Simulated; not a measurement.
**Zr$_{4}$Si$_{3}$RuS$_{4}$**

One Si of COD entry 1538429 is replaced by Ru, with no charge compensation. All atoms are displaced slightly at random.

```xyz
12
Lattice="3.5500 0.0000 0.0000 0.0000 7.1000 0.0000 0.0000 0.0000 8.0700" Properties=species:S:1:pos:R:3 pbc="T T T"
Ru    0.0018    0.0212    0.0191
Si    0.0434    3.4665    0.0360
Si    1.8043    1.7626    8.0645
Si    1.8325    5.3286    0.0227
S     0.0019    1.7528    5.0366
S     3.4655    5.2692    5.0058
S     1.7338    0.0079    3.0853
S     1.7232    3.5899    3.1032
Zr    0.0212    1.7415    2.1841
Zr    0.0431    5.3708    2.1893
Zr    1.8290    7.0823    5.8764
Zr    1.7919    3.5453    5.8878
```

Site labels below count the atoms in this order, from 1.

Method: development build ahead of 0.2.0, DFT, PBE+U, PAW, plane waves, scalar-relativistic.

* Hubbard term (Dudarev form): U − J = 1.1 eV on Ru d, on Löwdin-orthonormalised all-electron atomic orbitals
* Plane-wave cutoff: 420 eV
* k-point mesh: 4×2×2 (Γ-centred)
* Occupations: Fermi–Dirac smearing, 0.01 eV
* Valence electrons: 100

A static U favours moments and orbital order; the result depends on U and need not be the measured state. With one magnetic atom in the cell its copies can only be parallel; orders in a larger cell may lie lower.

Only collinear orders within this cell were tried; the true ground state may need a larger cell.

Task: Which state comes out lowest among 4 converged runs with various starts and settings? Give the order, the site moments and the gap.

Result: Non-magnetic, no gap on the k-mesh.

Task: Which atoms feel the largest force in the lowest state, and how large is it?

Result: Zr10: 1.31 eV/Å.

The run behind this (12 atoms in its input) took 28 s of wall time on 4 threads (processor not recorded). The command was `dft run input.yaml --threads 4 --pin off --max-ram 9216MiB --backend cpu --events-out ev --progress --plain --runs-dir out`.
